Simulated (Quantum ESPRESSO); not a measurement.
ScBr$_{3}$, space group P6₃/mmc (No. 194):

```xyz
8
Lattice="9.9187 0.0000 0.0000 -4.9593 8.5898 0.0000 0.0000 0.0000 3.5243" Properties=species:S:1:pos:R:3 pbc="T T T"
Sc     0.0000     5.7266     2.6432
Sc     4.9593     2.8633     0.8811
Br     0.0000     3.7097     0.8811
Br     4.9593     4.8802     2.6432
Br     6.7060     1.8548     2.6432
Br    -1.7467     6.7350     0.8811
Br     1.7467     6.7350     0.8811
Br     3.2127     1.8548     2.6432
```
The cell comes from the Materials Project (a computed structure). It is ScBr3 in P6₃/mmc; whether this form has been observed was not checked. Stability against distortions was not tested. The layers lie 3.7 Å apart; this gap hangs on dispersion, and neither it nor the stacking was checked against the measured crystal. The run has no spin polarisation.

| site | Wyckoff letter | site symmetry |
|---|---|---|
| Sc | d | -6m2 |
| Br | h | mm2 |

Cores are frozen. Against all-electron runs on small test molecules, this scheme's |Vzz| missed by −11 % on Sc, −5 % on Br.

Task: Where does symmetry force the field gradient to vanish or to be axial, and what does PBE PAW (JTH datasets; density from pw.x of a modified build of Quantum ESPRESSO, gradients reconstructed from it by a script) give?

Result: 
```tsv
site	by symmetry	Vzz (a.u.)	η_Q
Sc	axial, η = 0 (an axis of order 3 or more)	-0.324	0.00
Br	η is free	-1.586	0.05
```
